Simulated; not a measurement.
ZnSe:
```cif
data_Se4Zn4
_chemical_formula_sum 'Zn4 Se4'
_space_group_name_H-M_alt 'F-43m'
_space_group_IT_number 216
_space_group_name_Hall 'F -4 2 3'
_cell_length_a 5.63362
_cell_length_b 5.63362
_cell_length_c 5.63362
_cell_angle_alpha 90.000
_cell_angle_beta 90.000
_cell_angle_gamma 90.000
loop_
_atom_site_label
_atom_site_type_symbol
_atom_site_symmetry_multiplicity
_atom_site_Wyckoff_symbol
_atom_site_fract_x
_atom_site_fract_y
_atom_site_fract_z
_atom_site_occupancy
Zn1 Zn 4 a 0.00000 0.00000 0.00000 1
Se1 Se 4 d 0.75000 0.75000 0.75000 1
```
(The calculation used a cell of 2 atoms; values per cell refer to that cell.)

Relaxed with PBEsol.

Give the optical modes at the zone centre with their infrared activity from DFPT, PBEsol (plane waves, PAW).

Transverse frequencies, without the LO–TO term; a row sums one degenerate level.

```csv
ω (cm⁻¹),degeneracy,IR ((D/Å)²/amu),activity,symmetry
209,3,7.85,IR,T2
```

How high does the top mode go among those that the LO–TO term moves?

246 cm⁻¹ for q along x.

The PBEsol relaxation kept the symmetry of its start; phonons on a q-mesh show no instability.

Potentials: the earlier of the program's two PAW sets. The files were generated under PBE; for other functionals the program regenerates the frozen cores, and for LDA and PBEsol the local potential too.
